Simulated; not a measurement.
Mg₂Ge (anti-fluorite)

```yaml
crystal:
  lattice:
    - [0.00000, 3.18355, 3.18355]
    - [3.18355, 0.00000, 3.18355]
    - [3.18355, 3.18355, 0.00000]
  atoms:
    - { symbol: Ge, position: [0.00000, 0.00000, 0.00000] }
    - { symbol: Mg, position: [0.25000, 0.25000, 0.25000] }
    - { symbol: Mg, position: [0.75000, 0.75000, 0.75000] }
```

The slice is a {110} plane (indices of the conventional cell) through the point (0.750, 0.750, 0.750) (fractional), spanned by u = [100] and v = [1 -1 -1] in vectors of this cell: u (4.50 Å) and v (6.37 Å, at 90° to u). It covers one period; positions are fractions (u, v).

These are r2SCAN (plane waves to 500 eV, PAW, scalar-relativistic) values and carry that method's errors. k mesh 9×9×9. Inside the PAW spheres the values are not all-electron values, and peaks at nuclei hang on which shells count as valence. Mg2Ge was relaxed with its symmetry unable to fall.

**Question.** Around which element is the density of the highest valence band (whole band, smooth part) largest on this plane?

**Answer.** Ge. Mean over a disc round each atom, of radius 0.45 times the shortest bond: Ge 0.066, Mg 0.014 e/Å³.

**Question.** Predict the map of the valence electron density on the slice.

**Answer.** 
```
|8877442222333333333322224477|
|5544333333334444443333333344|
|2222223333445555554433332222|
|2222223344557788775544332222|
|2222223344558899885544332222|
|2222223344557788775544332222|
|2222223333445555554433332222|
|5544333333334444443333333344|
|8877442222333333333322224477|
|9988552222222222222222225588|
|8877442211111111111111224477|
|5544221111111111111111112244|
|2222111111000000000011111122|
|2222111111000000000011111122|
|2222111100000000000000111122|
|2222111111000000000011111122|
|2222111111000000000011111122|
|5544221111111111111111112244|
|8877442211111111111111224477|
|9988552222222222222222225588|
```
Scale: ten equal steps from -1.83 (start of '0') to 1.76 (end of '9'), in the order '0123456789'. Values: log₁₀ of the valence density in e/Å³. The map has 14 points along u (two characters each, u = 0 at the left) and 20 along v (v = 0 in the bottom row). The scale is logarithmic, as a density can span decades between atoms and voids.
